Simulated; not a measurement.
**Cs2Ge, settings compared**

The input file (plane waves):

```yaml
crystal:
  lattice:
    - [4.288075, 0.0, 0.0]
    - [0.0, 4.288075, 0.0]
    - [0.0, 0.0, 12.241809]
  atoms:
    - { symbol: Cs, position: [0.0, 0.5, 0.139] }
    - { symbol: Cs, position: [0.0, 0.5, 0.639] }
    - { symbol: Cs, position: [0.5, 0.0, 0.361] }
    - { symbol: Cs, position: [0.5, 0.0, 0.861] }
    - { symbol: Ge, position: [0.0, 0.0, 0.0] }
    - { symbol: Ge, position: [0.5, 0.5, 0.5] }
  symmetry: { tolerance: 0.0003 }
kpoints:
  mp_grid: { grid: [4, 4, 2], shift: [0, 0, 0] }
magnetization:
  spin_polarized: false
scf:
  occupations: { method: fermi_dirac, width: 0.0342 }
hamiltonian:
  pseudopotentials: { kind: paw }
  xc: r2scan
basis:
  ecutwfc: 500
output:
  forces: true
  stress: true
  eigenvalues: true
```

Run with:

```bash
dft run input.yaml --threads 1 --pin off --max-ram 2560MiB --backend cpu --events-out ev --progress --plain --runs-dir out
```

Origin of the cell: a known structure type with other elements, at an estimated volume, so it need not be a known compound.

Output of this run (shortened):

```
SCF iter   1: F=—  HF=-31340.513474 eV  Δρ=5.53e-3  dr2=8.68e-2  dr2_τ=1.42e-2  defer=1
SCF iter   2: F=—  HF=-31340.640794 eV  Δρ=3.41e-3  dr2=3.64e-2  dr2_τ=4.78e-4  defer=12
SCF iter   3: F=—  HF=-31340.641528 eV  Δρ=9.05e-4  dr2=2.08e-3  dr2_τ=4.36e-5  defer=12
SCF iter   4: F=—  HF=-31340.641123 eV  Δρ=4.03e-4  dr2=6.72e-4  dr2_τ=9.81e-6  defer=12
SCF iter   5: F=—  HF=-31340.641508 eV  Δρ=1.65e-4  dr2=1.50e-4  dr2_τ=1.37e-6  defer=12
SCF iter   6: F=—  HF=-31340.641544 eV  Δρ=4.62e-5  dr2=8.34e-6  dr2_τ=1.36e-7  defer=12
SCF iter   7: F=—  HF=-31340.641598 eV  Δρ=1.31e-5  dr2=7.87e-7  dr2_τ=1.11e-8  defer=12
SCF iter   8: F=-31340.641599 eV  HF=-31340.641599 eV  Δρ=3.25e-6  dr2=7.87e-8  dr2_τ=2.04e-9
SCF 1 converged in 8 iterations: F = -31340.641599 eV  dr2 = 7.87e-8
SCF converged after 8 iterations
Free energy (F): -31340.641599 eV
Harris-Foulkes:  -31340.641599 eV  (|F-HF|=1.79e-8)
Internal energy: -31340.606429 eV  (E = F + TS)
E sigma→0 (E₀):  -31340.624014 eV
Entropy (-TS):   -0.035170 eV (-5.862 meV/atom)
Fermi energy:    7.765148 eV
--- Per-component energies (eV) ---
  E_band       = -475.723850
  E_kinetic    = 815.951809
  E_local      = -6956.478378  (includes V_loc(G=0)·N_el)
  E_nonlocal   = 953.023120
  E_hartree    = 3045.086602
  E_xc         = -797.375637
  E_vxc        = -699.906713  (∫ρ·V_xc dr)
  E_paw        = -24432.653853  (= ΣΔE_a)
  E_vpaw       = -713.261059  (= ΣTr[D̂ρ^β])
  E_aug_tail   = 0.000032  (compensation charges beyond the density's cutoff)
  E_vtau       = 34.765071  (kinetic-family band-sum trace: ∫τ·v_τ [+ j·A + Jᵃ·Aᵃ] dr)
  E_ewald      = -3966.188108
  E_core_change = -1.972015  (= ΣΔE_core)
  E_smearing   = -0.035170  (= −TS)
  Σ components = -31340.641599   (vs F -31340.641599, Δ=0.00e0)
--- Forces (eV/Å), atoms counted from 1 ---
  atom   1  Cs     0.000000     0.000000     3.639624
  atom   2  Cs     0.000000     0.000000     3.639624
  atom   3  Cs     0.000000     0.000000    -3.639624
  atom   4  Cs     0.000000     0.000000    -3.639624
  atom   5  Ge     0.000000     0.000000    -0.000000
  atom   6  Ge     0.000000     0.000000     0.000000
  max |Σ_I F_I| component: 4.44e-16 eV/Å
--- Stress (GPa, compression-positive) ---
       11.995196       0.000000       0.000000
        0.000000      11.995196       0.000000
        0.000000       0.000000      18.757911
  P = ⅓ Tr σ = 14.2494 GPa (142.494 kbar)
```

The same input was run again with these changes:

1. `basis.xc_grid` default → 2; `basis.ecutwfc` 500 → "300 eV"; `kpoints.mp_grid.grid` [4, 4, 2] → [5, 5, 2]
2. `basis.ecutwfc` 500 → "51.4 Ry"; `scf.occupations.width` 0.0342 → default; `scf.occupations.method` fermi_dirac → tetrahedron
3. `kpoints.mp_grid.grid` [4, 4, 2] → [6, 6, 3]; `basis.ecutwfc` 500 → "300 eV"
4. `magnetization` { spin_polarized: false } → { spin_polarized: true, spin_orbit: true }; `hamiltonian.pseudopotentials` { kind: paw } → { kind: nc }; `scf.max_iter` default → 60; typed moments: none

| run | end | SCF iterations | P (GPa) | max force component (eV/Å) | moment (μB) | ΔE(σ→0) (meV/atom) |
| --- | --- | --- | --- | --- | --- | --- |
| base | converged | 8 | 14.25 | 3.640 | – | 0 |
| 1 | converged | 8 | 14.17 | 3.515 | – | 50.88 |
| 2 | converged | 8 | 14.19 | 3.698 | – | -1.68 |
| 3 | converged | 8 | 14.12 | 3.525 | – | 61.95 |
| 4 | input refused | 0 | – | – | – | – |

Energies are compared only where functional, datasets, charge and starting cell are the same.

Not properties of the system: run 1 (too coarse or loose: `basis.ecutwfc` = "300 eV"), run 3 (too coarse or loose: `basis.ecutwfc` = "300 eV").

Caveats of the base run: the k mesh is coarse if the cell is a metal.

Run 1: the cutoff lies below the datasets' advice.
Run 2: forces and stress under tetrahedra may miss the slope of the energy.
Run 3: the cutoff lies below the datasets' advice.

The base run took 16 s on 1 thread of Arm Neoverse V2, with other jobs on the host, peak memory 0.86 GiB, from the program's own first density.
